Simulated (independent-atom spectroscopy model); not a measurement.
X-ray reflectivity of Hf / SiO₂

Simulated: specular X-ray reflectivity by Parratt recursion with Névot-Croce roughness and Henke factors; no beam divergence or background; θ is the grazing angle of incidence, not 2θ. Photon energy 17479.3 eV; layers from the top.

| layer | density (g/cm³) | thickness (nm) | roughness of its top (nm) |
| --- | --- | --- | --- |
| Hf | 12.74 | 21 | 0.51 |
| SiO₂ | 2.2 | substrate | 0.24 |

(θ (°), log₁₀ R): (0.070, -0.03), (0.090, -0.04), (0.110, -0.05), (0.130, -0.06), (0.150, -0.08), (0.170, -0.10), (0.190, -0.15), (0.210, -0.28), (0.230, -0.86), (0.250, -0.87), (0.270, -1.16), (0.290, -1.99), (0.310, -1.45), (0.330, -1.50), (0.350, -2.20), (0.370, -2.42), (0.390, -1.89), (0.410, -1.98), (0.430, -2.67), (0.450, -3.08), (0.470, -2.36), (0.490, -2.32), (0.510, -2.78), (0.530, -4.28), (0.550, -2.90), (0.570, -2.65), (0.590, -2.86), (0.610, -3.81), (0.630, -3.72), (0.650, -3.05), (0.670, -3.02), (0.690, -3.46), (0.710, -6.26), (0.730, -3.64), (0.750, -3.30), (0.770, -3.43), (0.790, -4.11), (0.810, -4.70), (0.830, -3.74), (0.850, -3.59)

The reflectivity stays below one half from 0.23° on. Away from its ends the grid shows 7 minima deeper than 0.02 in log₁₀ R, and log₁₀ R is -3.6 at 0.85°.
